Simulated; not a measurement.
An input:

Input:
```yaml
crystal:
  lattice:
    - [2.8464488091, 0.0, 0.0]
    - [0.0, 2.8464488091, 0.0]
    - [0.0, 0.0, 2.8962362732]
  atoms:
    - { symbol: Al, position: [0.0, 0.0, 0.0] }
    - { symbol: Ni, position: [0.5, 0.5, 0.5] }
kpoints:
  mp_grid: { grid: [14, 14, 14] }
hamiltonian:
  xc: r2scan
  pseudopotentials: { kind: paw }
scf:
  occupations: { method: gaussian, width: 0.1 }
relax:
  f_tol: 0.01
  max_steps: 60
  cell: { stress_tol: 0.03 }
output: { eigenvalues: true }
```

Task: How many symmetry operations and irreducible k-points will the run report?

Result: 16 operations, 288 of 2744 k-points.

Task: With a cutoff of 500 eV, how many plane waves at Γ in the starting cell, before it relaxes?

Result: 603.

It took around 70 core-seconds (rough) on shared server cores.

The starting cell is a slightly tetragonal CsCl type, space group P4/mmm, and relaxes to nearly cubic. The cell was relaxed with r²SCAN under the symmetry of its start. The run is not spin-polarised.

Potentials: the later of the program's two PAW sets.

The program is a plane-wave DFT code.
